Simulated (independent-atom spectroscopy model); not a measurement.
**Electron backscattering and penetration of Mn₂Te₃O₈**

Material: Mn₂Te₃O₈, density 5.083 g/cm³ (from a DFT-relaxed cell). Monte Carlo simulation with 6000 electron tracks, free-atom Dirac elastic cross sections and the Joy-Luo stopping power; no straggling, secondaries or channelling.

Input settings:

```yaml
task: "sem"
elements: ["Mn", "Te", "O"]
counts: [2, 3, 8]
density: 5.083   # g/cm^3
beam_energy: [2, 3, 20]   # keV
tilt: 0   # deg
```

Beam tilt 0° from the normal.

```tsv
beam (keV)	backscatter coefficient	mean exit energy / beam energy	depth holding 99 % of tracks (nm)	median deposition depth (nm)	radius holding 90 % of exits (nm)
2	0.30	0.69	53	16	24
3	0.30	0.70	95	29	47
20	0.32	0.70	1800	580	1000
```

Run: 0.78 s of CPU time on 1 thread of Intel(R) Xeon(R) Processor @ 2.60GHz (shared host), peak memory 0.87 GiB.
